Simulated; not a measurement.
Nb2C (space group Pnma)

```
CELL_PARAMETERS angstrom
     10.80933     0.00000     0.00000
      0.00000     3.05695     0.00000
      0.00000     0.00000     4.91748
ATOMIC_POSITIONS crystal
  Nb 0.29601 0.75000 0.73587
  Nb 0.70399 0.25000 0.26413
  Nb 0.20399 0.25000 0.23587
  Nb 0.79601 0.75000 0.76413
  Nb 0.54503 0.25000 0.75369
  Nb 0.45497 0.75000 0.24631
  Nb 0.95497 0.75000 0.25369
  Nb 0.04503 0.25000 0.74631
  C  0.37525 0.25000 0.99143
  C  0.62475 0.75000 0.00857
  C  0.12475 0.75000 0.49143
  C  0.87525 0.25000 0.50857
```

The slice is a (100) plane (indices of the conventional cell) through the point (0.375, 0.250, 0.991) (fractional), spanned by u = [010] and v = [001] in vectors of this cell: u (3.06 Å) and v (4.92 Å, at 90° to u). It covers one period; positions are fractions (u, v).

Level of theory: LDA (plane waves to 420 eV, PAW, scalar-relativistic). k mesh 4×12×8. Near the nuclei the fields are pseudised (PAW); where an atom keeps semicore shells as valence, they peak there. Nb2C is run without spin polarisation. Nb2C was relaxed with its symmetry unable to fall. This structure of Nb2C comes from the Materials Project and wasn't matched to a measured cell, so whether it has been observed is unchecked.

Three fields on this plane, each scaled to ten steps between its own extremes (0 low, 9 high; the total valence density on a logarithmic scale, the potential cut 8 eV below its top; x marks points blanked near nuclei; v = 0 in the bottom row):

Map A
```
|xxxxxx963111369xxxxx|
|xxxxxx741000147xxxxx|
|xxxxxx520000025xxxxx|
|xxxxx62100000126xxxx|
|xxxx6310112110136xxx|
|99863101234321013689|
|876410023xxx32001467|
|654200024xxx42000245|
|442100024xxx42000124|
|33210002355532000123|
|33210001244421000123|
|43211001223221001123|
|44322111222221112234|
|55443222222222223445|
|55544333333333334455|
|55554433333333344555|
|55544332222222334455|
|55433211111111123345|
|44321100111110011234|
|33210000122210000123|
|33210001233321000123|
|33210002355532000123|
|442100024xxx42000124|
|654200024xxx42000245|
|876410023xxx32001467|
|99863101233321013689|
|xxxx6310111110136xxx|
|xxxxx52100000125xxxx|
|xxxxxx520000025xxxxx|
|xxxxxx742000247xxxxx|
|xxxxxx963111369xxxxx|
|xxxxxx963212369xxxxx|
```

Map B
```
|xxxxxx133333331xxxxx|
|xxxxxx122111221xxxxx|
|xxxxxx100000001xxxxx|
|xxxxx00000000000xxxx|
|xxxx0000000000000xxx|
|33321000000000001233|
|554310000xxx00001345|
|665310000xxx00001356|
|765410000xxx00001456|
|77642000000000002467|
|77653000000000003567|
|88764200000000024678|
|98876420000000246788|
|99887543211123457889|
|99987654332334567899|
|99987755433345577899|
|99987654322234567899|
|99886542100012456889|
|98875420000000245788|
|88764200000000024678|
|77653000000000003567|
|77642000000000002467|
|665310000xxx00001356|
|665310000xxx00001356|
|554310000xxx00001345|
|33321000000000001233|
|xxxx0000000000000xxx|
|xxxxx00000000000xxxx|
|xxxxxx100000001xxxxx|
|xxxxxx122111221xxxxx|
|xxxxxx133333331xxxxx|
|xxxxxx134333431xxxxx|
```

Map C
```
|xxxxxx754333457xxxxx|
|xxxxxx654333456xxxxx|
|xxxxxx654444456xxxxx|
|xxxxx66555555566xxxx|
|xxxx6666677766666xxx|
|66665567889887655666|
|554445679xxx97654445|
|333344689xxx98644333|
|222234679xxx97643222|
|11122357899987532211|
|11112346788876432111|
|00011235667665321100|
|00001234455544321000|
|00001123344433211000|
|00001122333332211000|
|00000112333332110000|
|00000112333332110000|
|00001122334332211000|
|00001123445443211000|
|00011234566654321100|
|00112345788875432110|
|11112356899986532111|
|222234579xxx97543222|
|333334679xxx97643333|
|554445678xxx87654445|
|66665567889887655666|
|xxxx6666677766666xxx|
|xxxxx66555555566xxxx|
|xxxxxx654444456xxxxx|
|xxxxxx654333456xxxxx|
|xxxxxx754333457xxxxx|
|xxxxxx754333457xxxxx|
```

Question: Assign the maps to these fields: electron localisation function (ELF); valence electron density; electrostatic potential energy of an electron, from the cell's mean.

Answer: A is the electron localisation function (ELF); B is the electrostatic potential energy of an electron, from the cell's mean; C is the valence electron density.
